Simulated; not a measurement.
**CeGa3Ru2, settings compared**

Launch command:

```bash
dft run input.yaml --threads 1 --pin off --max-ram 2560MiB --backend cpu --events-out ev --progress --plain --runs-dir out
```

input.yaml:

```yaml
crystal:
  lattice:
    - [5.456395, 0.0, 0.0]
    - [-2.728197, 4.72538, 0.0]
    - [0.0, 0.0, 4.301012]
  atoms:
    - { symbol: Ru, position: [0.3333, 0.6667, 0.0] }
    - { symbol: Ru, position: [0.6666, 0.3333, 0.0] }
    - { symbol: Ce, position: [0.0, 0.0, 0.0] }
    - { symbol: Ga, position: [0.5, 0.0, 0.5] }
    - { symbol: Ga, position: [0.5, 0.5, 0.5] }
    - { symbol: Ga, position: [0.0, 0.5, 0.5] }
  symmetry: { tolerance: 0.0003 }
kpoints:
  mp_grid: { grid: [4, 4, 4], shift: [0, 0, 0] }
magnetization:
  spin_polarized: false
scf:
  occupations: { method: fermi_dirac, width: 0.0264 }
hamiltonian:
  pseudopotentials: { kind: paw }
  xc: pbesol
basis:
  ecutwfc: 420
output:
  forces: true
  stress: true
  eigenvalues: true
  write_density: true
  write_potential: true
  elf: true
  volumetric_format: npy
relax:
  max_steps: 40
  cell: {}
```

Origin of the cell: a known structure type with other elements, at an estimated volume, so it need not be a known compound.

Output of this run (shortened):

```
Warning: the atoms were moved onto the symmetric positions of the space group found under crystal.symmetry.tolerance 3.0e-4 (fractional; no operation is sought that the atoms, as they stand i […]
band count auto-derived: 52 (N_el = 83.0; filled up to band 42; 50 by the electrons, moments and atoms)
Pseudopotentials: kind: paw
Pseudopotential: Ru, paw, valence charge 16, recommended cutoff 420 eV (normal), Ru.paw
Pseudopotential: Ce, paw, valence charge 12, recommended cutoff 420 eV (normal), Ce.paw
Pseudopotential: Ga, paw, valence charge 13, recommended cutoff 420 eV (normal), Ga.paw
Functional definition: PBEsol
  exchange = pbesol_x
  correlation = pbesol_c
Crystal: 6 atoms, lattice volume = 110.895 Å³
Basis set: ecut = 420 eV, 2181 PW (Γ), exchange–correlation on 80×80×60 points (8 copies of the dense FFT grid, shifted against one another)
Bands: 52, of which v1, the nominal top of the filled ones, is band 42 counted from 1 (41 counted from 0)
Symmetry: 24 space group operations
Space group: P6/mmm (ITA 191), of the structure as read, at distance tolerance 1.4e-3 Å
[… 10 lines left out …]
Initial density: superposition of atomic densities (neutral atoms: chi_scale 0, normalization atom), corrected by the library's trained network
Functional: x = pbesol(κ = 0.804, μ = 0.123457), c = pbesol(β = 0.046)
SCF iter   1: F=—  HF=-29349.551652 eV  Δρ=8.59e-3  dr2=5.40e-2
SCF iter   2: F=—  HF=-29349.536261 eV  Δρ=2.86e-3  dr2=6.64e-3  defer=2
SCF iter   3: F=—  HF=-29349.535659 eV  Δρ=1.35e-3  dr2=2.08e-3  defer=2
SCF iter   4: F=—  HF=-29349.535471 eV  Δρ=4.71e-4  dr2=3.54e-4  defer=2
SCF iter   5: F=—  HF=-29349.535443 eV  Δρ=1.70e-4  dr2=4.89e-5  defer=2
SCF iter   6: F=—  HF=-29349.535444 eV  Δρ=7.95e-5  dr2=4.89e-6  defer=2
SCF iter   7: F=—  HF=-29349.535444 eV  Δρ=2.02e-5  dr2=7.89e-7  defer=2
SCF iter   8: F=-29349.535444 eV  HF=-29349.535444 eV  Δρ=4.83e-6  dr2=2.50e-8
relax step   1: F+E_penalty+E_count = -29349.535444 eV  Δ(F+E_penalty+E_count) = +0.000e0 eV  max|allowed force component| = 4.086e-17 eV/Å  Δτ_max = 0.0000 Å  P = -11.400 GPa  Ω = 110.895 Å³ […]
relax step   2: F+E_penalty+E_count = -29349.884867 eV  Δ(F+E_penalty+E_count) = -3.494e-1 eV  max|allowed force component| = 1.850e-17 eV/Å  Δτ_max = 0.0000 Å  P = +5.411 GPa  Ω = 97.525 Å³ […]
relax step   3: F+E_penalty+E_count = -29349.937598 eV  Δ(F+E_penalty+E_count) = -5.273e-2 eV  max|allowed force component| = 5.089e-17 eV/Å  Δτ_max = 0.0000 Å  P = -0.866 GPa  Ω = 101.511 Å³ […]
relax step   4: F+E_penalty+E_count = -29349.939815 eV  Δ(F+E_penalty+E_count) = -2.216e-3 eV  max|allowed force component| = 3.701e-17 eV/Å  Δτ_max = 0.0000 Å  P = -0.051 GPa  Ω = 100.995 Å³ […]
relax step   5: F+E_penalty+E_count = -29349.939970 eV  Δ(F+E_penalty+E_count) = -1.555e-4 eV  max|allowed force component| = 5.937e-17 eV/Å  Δτ_max = 0.0000 Å  P = +0.005 GPa  Ω = 101.011 Å³ […]
relax step   6: F+E_penalty+E_count = -29349.937210 eV  Δ(F+E_penalty+E_count) = +2.760e-3 eV  max|allowed force component| = 5.551e-17 eV/Å  Δτ_max = 0.0000 Å  P = +0.018 GPa  Ω = 101.011 Å³  stress off target by 2.35e-2 GPa […]
SCF 6 converged in 7 iterations: F = -29349.937210 eV  dr2 = 5.25e-11
basis re-selected at this cell: Δ(F+E_penalty+E_count) = +2.760e-3 eV, ΔP = +0.013 GPa vs the last step (what re-selecting the basis moved, of the pressure what is left beyond the Pulay corre […]
SCF converged after 7 iterations
Free energy (F): -29349.937210 eV
Harris-Foulkes:  -29349.937210 eV  (|F-HF|=7.28e-12)
Internal energy: -29349.911638 eV  (E = F + TS)
E sigma→0 (E₀):  -29349.924424 eV
Entropy (-TS):   -0.025572 eV (-4.262 meV/atom)
Fermi energy:    15.977178 eV
--- Per-component energies (eV) ---
  E_band       = -172.849133
  E_kinetic    = 1761.902730
  E_local      = -9070.119678  (includes V_loc(G=0)·N_el)
  E_nonlocal   = 1923.213882
  E_hartree    = 3879.061834
  E_xc         = -812.782568
  E_vxc        = -907.246868  (∫ρ·V_xc dr)
  E_paw        = -18032.564735  (= ΣΔE_a)
  E_vpaw       = -1638.722536  (= ΣTr[D̂ρ^β])
  E_aug_tail   = -0.000773  (compensation charges beyond the density's cutoff)
  E_ewald      = -9001.944151
  E_core_change = 3.321821  (= ΣΔE_core)
  E_smearing   = -0.025572  (= −TS)
  Σ components = -29349.937210   (vs F -29349.937210, Δ=0.00e0)
--- Forces (eV/Å), atoms counted from 1 ---
  atom   1  Ru    -0.000000    -0.000000     0.000000
  atom   2  Ru     0.000000     0.000000     0.000000
  atom   3  Ce     0.000000     0.000000     0.000000
  atom   4  Ga     0.000000     0.000000     0.000000
  atom   5  Ga     0.000000     0.000000     0.000000
  atom   6  Ga     0.000000     0.000000     0.000000
  max |Σ_I F_I| component: 0.0 eV/Å
--- Stress (GPa, compression-positive) ---
        0.015135       0.000000       0.000000
        0.000000       0.015135       0.000000
        0.000000       0.000000       0.023519
  P = ⅓ Tr σ = 0.0179 GPa (0.179 kbar)
--- Relaxed structure (5 steps of the walk, 5 accepted, 1 SCFs on fresh bases) ---
  F+E_penalty+E_count = -29349.937210 eV   max|allowed force component| = 5.551e-17 eV/Å   (the final SCF, on the basis selected at the relaxed cell)
  cell:  # Å, volume = 101.0106 Å³
    - [5.316758, -2.812e-7, 0.0]
    - [-2.658379, 4.604447, 0.0]
    - [0.0, 0.0, 4.126126]
  atoms:
    - { symbol: Ru, position: [0.333333, 0.666667, 0.0] }
    - { symbol: Ru, position: [0.666667, 0.333333, 0.0] }
    - { symbol: Ce, position: [-5.393e-18, 0.0, 0.0] }
    - { symbol: Ga, position: [0.5, 0.0, 0.5] }
    - { symbol: Ga, position: [0.500000, 0.500000, 0.5] }
    - { symbol: Ga, position: [-2.775e-17, 0.5, 0.5] }
```

The same input was run again with these changes:

1. `scf.mixing.preconditioner` default → none; `kpoints.mp_grid.shift` [0, 0, 0] → [0.5, 0.5, 0.5]
2. `scf.n_extra_bands` default → 4; `scf.mixing.algorithm` default → anderson; `scf.mixing.beta` default → 0.3
3. `scf.occupations.width` 0.0264 → 0.01; `relax.f_tol` default → 0.005; `relax.max_displacement` default → 0.1; `hamiltonian.pseudopotentials` { kind: paw } → { kind: nc, accuracy: standard }
4. `basis.ENCUT` default → 400; `scf.max_iter` default → 60

```tsv
run	end	SCF iterations	volume (Å³/atom)	max force component (eV/Å)	moment (μB)	ΔE(σ→0) (meV/atom)
base	converged	42	16.84	0.000	–	0
1	converged	59	16.74	0.002	–	-0.47
2	converged	56	16.84	0.000	–	0.00
3	input refused	0	–	–	–	–
4	input refused	0	–	–	–	–
```

Energies are compared only where functional, datasets, charge and starting cell are the same.

Caveats of the base run: f shells without a U or exact exchange are poorly placed; no spin polarisation, so a magnetic state may lie lower; no spin-orbit coupling, though heavy elements are present; the k mesh is coarse if the cell is a metal; the relaxation held the start's symmetry, so the end may be a saddle point.

Run 1: the k mesh keeps only part of the crystal's symmetry.

Time of the base run: 32 s on 1 thread of Arm Neoverse V2, with other jobs on the host, peak memory 0.43 GiB, from the program's own first density.
